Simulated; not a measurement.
W₂C:
```
CELL_PARAMETERS angstrom
      5.20094     0.00000     0.00000
     -2.60047     4.50414     0.00000
      0.00000     0.00000     4.73633
ATOMIC_POSITIONS crystal
  W  0.66799 0.66799 0.24779
  W  0.33201 0.33201 0.75221
  W  0.33201 0.00000 0.24779
  W  0.66799 0.00000 0.75221
  W  0.00000 0.33201 0.24779
  W  0.00000 0.66799 0.75221
  C  0.00000 0.00000 0.00000
  C  0.66667 0.33333 0.50000
  C  0.33333 0.66667 0.50000
```

Relaxed with PBEsol. Special points in fractions of this cell's reciprocal vectors: Γ (0.000, 0.000, 0.000); M (0.500, 0.000, 0.000); K (0.333, 0.333, 0.000); A (0.000, 0.000, 0.500); L (0.500, 0.000, 0.500); H (0.333, 0.333, 0.500); H2 (0.333, 0.333, -0.500).

Problem. List the band energies nearest the Fermi level at these points for DFT-PBEsol with spin–orbit coupling with PAW potentials.

Solution. In eV from the Fermi level; about four levels below and three above (degenerate sets whole), none deeper than 8.9 eV; points with the same levels are listed once.

```
k                    below                above
-  -----------------------  -------------------
Γ  -0.65 -0.65 -0.40 -0.40  0.29 0.29 1.34 1.34
M  -0.33 -0.33 -0.30 -0.30  0.09 0.09 0.10 0.10
K  -2.67 -2.67 -2.25 -2.25  0.05 0.05 0.07 0.07
A  -1.56 -1.56 -0.16 -0.16  0.53 0.53 0.58 0.58
L  -0.66 -0.66 -0.60 -0.60  0.10 0.10 0.48 0.48
H  -1.14 -1.14 -0.33 -0.33  0.38 0.38 0.79 0.79
```

Space group P-31m. The first step of the workflow began from a Materials Project structure, measured or hypothetical; the Crystallography Open Database copy checked does not list it. Its standing as an ambient phase is unchecked. The cell was relaxed with PBEsol under the symmetry of its start; of distortions, only those at the zone centre were tested. The run is not spin-polarised.

Potentials: the later of the program's two PAW sets.
